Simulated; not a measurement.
Relaxed SrZrO₃ (cubic perovskite):

```
SrZrO3
1.0
    8.19150     0.00000     0.00000
    4.09575     4.09575     0.00000
    4.09575     0.00000     4.09575
Sr Zr O
2 2 6
Direct
  0.75000   0.50000   0.50000
  0.25000   0.50000   0.50000
  0.00000   0.00000   0.00000
  0.50000   0.00000   0.00000
  0.75000   0.50000   0.00000
  0.25000   0.50000   0.00000
  0.25000   0.00000   0.00000
  0.75000   0.00000   0.00000
  0.75000   0.00000   0.50000
  0.25000   0.00000   0.50000
```

The atoms are displaced by Q × the pattern below (from a DFPT mode at R = (0.5, 0.5, 0.5), largest move 1; Q in Å), at fixed cell. It is one choice among 3 degenerate patterns. (q is in reciprocal vectors of the primitive cell; the cell shown is doubled to hold the pattern.)

| atom | x | y | z |
|---|---|---|---|
| Sr1 | 0.134 | 0.000 | 0.000 |
| Sr2 | -0.134 | 0.000 | 0.000 |
| O5 | 0.000 | 0.000 | 1.000 |
| O6 | 0.000 | 0.000 | -1.000 |
| O9 | 0.000 | 1.000 | 0.000 |
| O10 | 0.000 | -1.000 | 0.000 |

Atoms not listed stay in place.

These are LDA (plane waves to 420 eV, PAW, scalar-relativistic) values and carry that method's errors. k mesh 8×8×8 (Γ-centred), Fermi-Dirac smearing 0.05 eV. The energy includes the smearing's −TS. Compression counts positive. SrZrO3 is run without spin polarisation. SrZrO3 was relaxed with its symmetry unable to fall. This is a high-temperature form of SrZrO3. The zero of ΔE is the undisplaced structure.

Q: Give the computed ΔE (eV/cell) and P (GPa) at Q (Å) = -0.233, -0.140, 0.187, 0.233, 0.280.

A: 
```json
[
 {"Q (Å)": "-0.233", "ΔE (eV/cell)": "0.879", "P (GPa)": "-0.33"},
 {"Q (Å)": "-0.140", "ΔE (eV/cell)": "0.306", "P (GPa)": "-0.16"},
 {"Q (Å)": "0.187", "ΔE (eV/cell)": "0.552", "P (GPa)": "-0.25"},
 {"Q (Å)": "0.233", "ΔE (eV/cell)": "0.879", "P (GPa)": "-0.33"},
 {"Q (Å)": "0.280", "ΔE (eV/cell)": "1.293", "P (GPa)": "-0.37"}
]
```

(A displaced cell: forces are minus the slopes of the energy, force constants its curvatures, and phonons follow from these.)
